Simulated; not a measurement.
Input and command of a calculation (plane waves; scalar-relativistic PAW potentials unless the input names others):

```yaml
crystal:
  lattice:
    - [1.9049955, 0.0, 0.0]
    - [0.0, 1.9049955, 0.0]
    - [0.0, 0.0, 1.9049955]
  atoms:
    - { symbol: Cr, position: [0.0, 0.5, 0.5], spin: 0.27 }
    - { symbol: Cr, position: [0.5, 0.0, 0.5], spin: 0.27 }
    - { symbol: Cr, position: [0.5, 0.5, 0.0], spin: 0.27 }
    - { symbol: F, position: [0.0, 0.0, 0.0] }
basis:
  ecutwfc: 420
kpoints:
  mp_grid: { grid: [14, 14, 14] }
hamiltonian:
  xc: pbe
scf:
  occupations: { method: gaussian, width: 0.1 }
  max_iter: 60
output:
  forces: true
  eigenvalues: true
  stress: true
magnetization:
  spin_polarized: true
```

```bash
dft run input.yaml --threads 1 --pin off --max-ram 2560MiB --backend cpu --events-out ev --progress --plain --runs-dir out
```

Abridged log:
```
Pseudopotentials: kind: paw
Pseudopotential: Cr, paw, valence charge 14, recommended cutoff 420 eV (normal)
Pseudopotential: F, paw, valence charge 7, recommended cutoff 420 eV (normal)
Functional definition: PBE
Crystal: 4 atoms, lattice volume = 6.913 Å³
Basis set: ecut = 420 eV, 147 PW (Γ), exchange–correlation on 30×30×30 points (8 copies of the dense FFT grid, shifted against one another)
Bands: 30, of which v1, the nominal top of the filled ones, is band 25 counted from 1 (24 counted from 0)
Symmetry: 48 space group operations
Space group: Pm-3m (ITA 221), of the structure as read, at distance tolerance 1.9e-5 Å
Magnetic group: BNS 221.92 (UNI 1594), of the structure as read, at distance tolerance 1.9e-5 Å
k-points: 120 of 2744
Initial density: superposition of atomic densities (chi_scale 0.1, normalization cell, long waves kept (reshape's long-wave potential 0.00 eV rms))
Starting moments: Σ|m| = 0.81 μB on 3 of 4 sites
Initial wavefunctions: pseudopotential atomic-orbital guess
Functional: x = pbe(κ = 0.804, μ = 0.21951497), c = pbe(β = 0.06672455)
SCF iter   1: F=—  HF=-9876.548418 eV  |F-HF|=—  |Δ(HF+E_count)|=         —  Δρ=7.69e-1 (↑7.16e-1 ↓7.69e-1) dr2=5.45e1  dr2_m=2.61e-1  M=0.010 μB ∫|m|=0.021 μB  β_m=0.30  ethr=3.10e-3  ⟨swp⟩=8.5  Hψ=43138  notcnv=0
Mixer restart at iter 1: flushing history
SCF iter   2: F=—  HF=-10145.102047 eV  |F-HF|=—  |Δ(HF+E_count)|=    2.69e2  Δρ=5.17e-1 (↑4.81e-1 ↓5.17e-1) dr2=2.47e1  dr2_m=1.24e-1  M=0.021 μB ∫|m|=0.025 μB  β_m=0.52  ethr=3.10e-3  ⟨swp⟩=6.6  Hψ=28822  notcnv=0  defer=264
SCF iter   3: F=—  HF=-10557.392882 eV  |F-HF|=—  |Δ(HF+E_count)|=    4.12e2  Δρ=1.12e-1 (↑1.05e-1 ↓1.12e-1) dr2=8.91e-1  dr2_m=7.01e-3  M=0.011 μB ∫|m|=0.011 μB  β_m=0.73  ethr=3.10e-3  ⟨swp⟩=6.3  Hψ=33032  notcnv=0  defer=255
SCF iter   4: F=—  HF=-10592.169530 eV  |F-HF|=—  |Δ(HF+E_count)|=    3.48e1  Δρ=7.57e-2 (↑7.53e-2 ↓7.57e-2) dr2=7.82e-1  dr2_m=2.35e-5  M=0.001 μB ∫|m|=0.002 μB  β_m=0.59  ethr=1.82e-3  ⟨swp⟩=4.0  Hψ=18561  notcnv=0  defer=251
SCF iter   5: F=—  HF=-10592.169254 eV  |F-HF|=—  |Δ(HF+E_count)|=   2.76e-4  Δρ=1.93e-2 (↑1.91e-2 ↓1.93e-2) dr2=3.79e-2  dr2_m=2.91e-6  M=0.000 μB ∫|m|=0.000 μB  β_m=0.80  ethr=1.60e-3  ⟨swp⟩=4.0  Hψ=14210  notcnv=0  defer=229
SCF iter   6: F=—  HF=-10592.171501 eV  |F-HF|=—  |Δ(HF+E_count)|=   2.25e-3  Δρ=9.31e-3 (↑9.31e-3 ↓9.29e-3) dr2=9.68e-3  dr2_m=9.21e-7  M=0.000 μB ∫|m|=0.000 μB  β_m=0.72  ethr=7.73e-5  ⟨swp⟩=4.2  Hψ=22104  notcnv=0  defer=214
SCF iter   7: F=—  HF=-10592.169352 eV  |F-HF|=—  |Δ(HF+E_count)|=   2.15e-3  Δρ=3.48e-3 (↑3.48e-3 ↓3.43e-3) dr2=1.53e-3  dr2_m=2.03e-7  M=0.000 μB ∫|m|=0.000 μB  β_m=0.86  ethr=1.98e-5  ⟨swp⟩=2.8  Hψ=12724  notcnv=0  defer=207
SCF iter   8: F=—  HF=-10592.169180 eV  |F-HF|=—  |Δ(HF+E_count)|=   1.71e-4  Δρ=2.86e-4 (↑2.62e-4 ↓2.86e-4) dr2=9.48e-6  dr2_m=1.50e-8  M=0.000 μB ∫|m|=0.000 μB  β_m=0.93  ethr=3.12e-6  ⟨swp⟩=3.2  Hψ=14377  notcnv=0  defer=206
SCF iter   9: F=—  HF=-10592.169231 eV  |F-HF|=—  |Δ(HF+E_count)|=   5.07e-5  Δρ=3.34e-5 (↑3.34e-5 ↓3.20e-5) dr2=1.22e-7  dr2_m=4.48e-10  M=0.000 μB ∫|m|=0.000 μB  β_m=0.97  ethr=1.94e-8  ⟨swp⟩=6.0  Hψ=25690  notcnv=2  defer=206
SCF iter  10: F=-10592.169231 eV  HF=-10592.169231 eV  |F-HF|=4.81e-9  |Δ(HF+E_count)|=   5.73e-7  Δρ=5.68e-6 (↑4.59e-6 ↓5.68e-6) dr2=4.68e-9  dr2_m=3.03e-11  M=0.000 μB ∫|m|=0.000 μB  ethr=2.04e-10  ⟨swp⟩=18.3  Hψ=83415  notcnv=0
SCF 1 converged in 10 iterations: F = -10592.169231 eV  dr2 = 4.68e-9
WARN: the starting moments were not kept: the SCF closed with an absolute magnetisation of 8.0e-7 μB, where they sum to 0.81 μB in size (3 sites). That is at most 0.1 of that sum. Measured as dr2_m measures the in/out step, that magnetisation stands 1.5e-12 eV from none, at or under the dr2_threshold of 1.0e-7 eV: it is no larger than a step whose dr2_m would equal this threshold. The system may hold no moment; this SCF shows only that its start led to no more than that. To try another start: raise the starting moments (crystal.atoms[].spin, magnetization.per_species, magnetization.initial_mag ...
SCF converged after 10 iterations
Magnetization: 0.0000 μB (24.5000 up, 24.5000 down)
Absolute magnetization: 0.0000 μB (∫|ρ↑−ρ↓|, with the PAW one-centre terms)
Spin contamination: 0.0000 ħ² per cell (⟨S²⟩ above its minimum at these occupations)
Per-site moments (μB) at R_I (Å): [(6.85246210e-8, 0.55565203), (6.85246207e-8, 0.55565203), (6.85246209e-8, 0.55565203), (4.82833975e-7, 0.55565203)]
Free energy (F): -10592.169231 eV
Harris-Foulkes:  -10592.169231 eV  (|F-HF|=4.81e-9)
Internal energy: -10592.161599 eV  (E = F + TS)
E sigma→0 (E₀):  -10592.165415 eV
Entropy (-TS):   -0.007633 eV (-1.908 meV/atom)
Fermi energy:    106.590026 eV
--- Forces (eV/Å), atoms counted from 1 ---
  atom   1  Cr     0.00000000     0.00000000     0.00000000
  atom   2  Cr     0.00000000     0.00000000     0.00000000
  atom   3  Cr     0.00000000     0.00000000     0.00000000
  atom   4  F      0.00000000     0.00000000     0.00000000
--- Stress (GPa, compression-positive) ---
    14885.582421       0.000000       0.000000
        0.000000   14885.582421       0.000000
        0.000000       0.000000   14885.582421
  P = ⅓ Tr σ = 14885.5824 GPa (148855.824 kbar)
```

**Question.** The run was meant for a cell not far from equilibrium. What should be changed?

**Answer.** The fault is a lattice far too small (lattice vectors times 0.529). Setting it back cures it. The run converged all the same, with an energy at zero smearing 86.0 eV/atom above the reference's, pressure 14885.58 GPa, largest force 0.000 eV/Å, no gap on the mesh, so convergence alone doesn't show that an input is right. A reference run of the cell with lattice vectors 3.5999 0.0000 0.0000; 0.0000 3.5999 0.0000; 0.0000 0.0000 3.5999 Å and the atoms in their places converged, and the end of its own relaxation has pressure 0.04 GPa, largest force 0.000 eV/Å, no gap on the mesh.

It took 13 s on 1 thread of Arm Neoverse V1 (shared host), peak memory 0.33 GiB.